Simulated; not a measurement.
Level of theory: DFT, PBEsol, scalar-relativistic, no spin polarisation; plane waves to 420 eV with PAW datasets, 10×10×10 k-mesh, Gaussian smearing of 0.05 eV. The datasets are the program's generated set soft_2.

A compound XSi has these computed properties.

| Quantity | Value |
| --- | --- |
| Space group | Pm-3m (No. 221) |
| Conventional cell | a = 3.588 Å, b = 3.588 Å, c = 3.588 Å, α = 90.00°, β = 90.00°, γ = 90.00° |
| Volume | 23.09 Å³/atom |
| Band gap | zero (metallic) |
| Density of states at the Fermi level | 1.5 states/(eV·atom) |
| f electrons (orthogonalised atomic orbitals) | X 0.62 |
| Formation energy from the elements (0 K, uncorrected) | -0.42 eV/atom |

Sites: X on 1a, Si on 1b.

Which element is X?
A. Ac
B. Ra
C. Pa
D. Th

D. X is Th, so the compound is ThSi.

This is a trial structure; measured cells of the compound in the Crystallography Open Database are in space group Pnma.

For elements this heavy, spin–orbit coupling would shift levels and gaps; it isn't included here. A displaced or strained copy of the relaxed cell lay 1.6 meV/atom lower, so the structure isn't a true minimum at this level, unless the mesh, which matters in a metal, makes it so.

Timing: of two timed runs behind this (PBEsol single point; inputs of 2 atoms), the shorter needed 2.3 s of wall time and the longer 2.9 s, on 4 threads (processor not recorded). The program was a development build.
